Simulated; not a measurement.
Hf$_{2}$F$_{2}$N:
```xyz
5
Lattice="3.2658 0.0000 0.0000 -1.6329 2.8283 0.0000 0.0000 0.0000 36.0000" Properties=species:S:1:pos:R:3 pbc="T T F"
F      0.0000     1.8855    15.5148
Hf     1.6329     0.9428    16.8559
N      0.0000     0.0000    18.0000
Hf     0.0000     1.8855    19.1441
F      1.6329     0.9428    20.4852
```
Free-standing layer in the xy plane with vacuum along z and no interaction between images.

Relaxed with PBE. Special points in fractions of this cell's reciprocal vectors: Γ (0.000, 0.000, 0.000); M (0.500, 0.000, 0.000); K (0.333, 0.333, 0.000).

### Question
List the band energies nearest the Fermi level at these points for the unnamed program at the PBE level (PAW).

### Answer
In eV from the Fermi level; about four levels below and three above (degenerate sets whole), none deeper than 8.9 eV; points with the same levels are listed once.

```json
[
 {"k": "Γ", "below": "-5.80 -5.80 -0.54 -0.54 -0.08", "above": "0.50 0.87 2.22"},
 {"k": "M", "below": "-6.66 -5.90 -5.85 -3.00", "above": "1.74 2.21 2.58"},
 {"k": "K", "below": "-5.98 -0.19 -0.08 -0.08", "above": "2.39 3.17 3.17"}
]
```

Space group P-3m1 (M2XT2 MXene (fcc sites)-type). The layer was typed in or built on a layer type; whether it exists free-standing was not checked. The PBE relaxation kept the symmetry of its start; whether a distortion lowers the energy is not shown. The workflow began spin-polarised and lost its moments. Scalar-relativistic: spin–orbit coupling is off unless named, which matters more the heavier the elements.

Potentials: the later of the program's two PAW sets.
